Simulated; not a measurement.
Crystals of one structure type (bcc (W type)), relaxed and computed with PBEsol (plane waves, PAW).

| crystal | a (Å) | spin order, net moment (μB/atom) |
|---|---|---|
| Na | 4.171 | not spin-polarised |
| K | 5.213 | not spin-polarised |
| Cr | 2.814 | moments vanished |
| Fe | 2.785 | ferromagnetic; net 2.08 |
| Rb | 5.573 | not spin-polarised |
| Nb | 3.270 | not spin-polarised |
| Ba | 4.876 | not spin-polarised |
| Ta | 3.281 | not spin-polarised |

Spin orders computed, not proven ground states: Fe, bcc (W type) ferromagnetic. Began spin-polarised and lost the moments: Cr, bcc (W type). Its row is for a one-atom cell, which cannot hold the antiferromagnetic order that real chromium has at low temperature. All cells were relaxed under the symmetry of their starts (and spin orders); stability against distortions was not tested throughout. Named crystals with no word on spin ran without spin polarisation. Scalar-relativistic: spin–orbit coupling is off unless named, which matters more the heavier the elements.

Potentials: the earlier of the program's two PAW sets. The files were generated under PBE; for other functionals the program regenerates the frozen cores, and for LDA and PBEsol the local potential too.
